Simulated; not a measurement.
MgO (rock salt, space group No. 225), the unnamed program at the PBE+D3(BJ) level (PAW), all energies at zero smearing, with the estimated change up to a 700 eV cutoff added, with one set of potentials and settings (totals compare only within such a set). Cell of 2 atoms (1 Mg, 1 O): -2494.724 eV.

```
element                            reference phase  E (eV/atom)
-------  -----------------------------------------  -----------
Mg                   P6_3/mmc, 2 atoms in the cell   -1924.0945
O        C2/m, 4 atoms in the cell, spin-polarised    -565.0488
```

Formation energy per atom, worked out: (-2494.724 − 1×(-1924.0945) − 1×(-565.0488))/2 = -2.790 eV/atom (-269 kJ per mol of atoms), at 0 K, without zero-point energy or fitted corrections.

Space group Fm-3m (rock salt). Symmetry was held in the PBE+D3(BJ) relaxation. The volume moved by -40 % from the start of the relaxation. The references are the lowest solids computed at this level, not always the standard phases (solids in place of the gases).

Potentials: the later of the program's two PAW sets.
